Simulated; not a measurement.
Ti2COSe:
```yaml
crystal:
  lattice:
    - [3.11710, 0.00000, 0.00000]
    - [-1.55855, 2.69949, 0.00000]
    - [0.00000, 0.00000, 36.00000]
  atoms:
    - { symbol: O, position: [0.00000, 0.00000, 0.42921] }
    - { symbol: Ti, position: [0.33333, 0.66667, 0.45275] }
    - { symbol: C, position: [0.66667, 0.33333, 0.48971] }
    - { symbol: Ti, position: [0.00000, 0.00000, 0.52147] }
    - { symbol: Se, position: [0.33333, 0.66667, 0.57079] }
```
The layer is periodic in x and y and isolated along z.

Relaxed with r²SCAN+D4. Special points in fractions of this cell's reciprocal vectors: Γ (0.000, 0.000, 0.000); M (0.500, 0.000, 0.000); K (0.333, 0.333, 0.000).

Task: List the band energies nearest the Fermi level at these points for plane-wave PAW r²SCAN+D4.

Result: In eV from the Fermi level; about four levels below and three above (degenerate sets whole), none deeper than 8.9 eV; points with the same levels are listed once.

| k | below | above |
|---|---|---|
| Γ | -4.38 -2.24 -2.24 -2.03 | 0.39 0.39 1.11 |
| M | -2.76 -2.33 -0.59 -0.16 | 1.48 1.74 2.10 |
| K | -4.08 -3.23 -3.06 -2.77 | 0.95 1.23 2.14 |

Space group P3m1 (Janus MXene-type). The layer was typed in or built on a layer type; whether it exists free-standing was not checked. The r²SCAN+D4 relaxation kept the symmetry of its start; its stability against distortions is not shown here. No spin polarisation was allowed. Without spin polarisation and U, an open-shell compound can come out a false metal. Scalar-relativistic: spin–orbit coupling is off unless named, which matters more the heavier the elements.

Potentials: the later of the program's two PAW sets.
